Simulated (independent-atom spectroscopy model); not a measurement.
**X-ray reflectivity of In₂O₃ / Ni / MgO**

Calculated: specular X-ray reflectivity by Parratt recursion with Névot-Croce roughness and Henke factors; no beam divergence or background; θ is the grazing angle of incidence, not 2θ. Photon energy 17479.3 eV; layers from the top.

```
layer  density (g/cm³)  thickness (nm)  roughness of its top (nm)
In₂O₃             6.57            8.05                       0.14
   Ni             8.65             1.7                       0.57
  MgO             3.58       substrate                       0.37
```

(θ (°), log₁₀ R): (0.100, -0.02), (0.150, -0.18), (0.200, -0.85), (0.250, -3.28), (0.300, -1.82), (0.350, -1.89), (0.400, -2.59), (0.450, -3.93), (0.500, -2.73), (0.550, -2.72), (0.600, -3.24), (0.650, -6.38), (0.700, -3.57), (0.750, -3.40), (0.800, -3.76), (0.850, -4.90), (0.900, -4.29), (0.950, -4.02), (1.000, -4.27), (1.050, -4.94), (1.100, -4.71), (1.150, -4.49), (1.200, -4.69), (1.250, -5.18), (1.300, -5.04), (1.350, -4.85), (1.400, -5.01), (1.450, -5.41), (1.500, -5.38), (1.550, -5.19), (1.600, -5.29), (1.650, -5.59), (1.700, -5.66), (1.750, -5.52), (1.800, -5.57), (1.850, -5.78), (1.900, -5.89), (1.950, -5.82), (2.000, -5.84), (2.050, -5.99)

The reflectivity stays below one half from 0.2° on. Away from its ends the grid shows 9 minima deeper than 0.02 in log₁₀ R, and log₁₀ R is -6.0 at 2.05°.
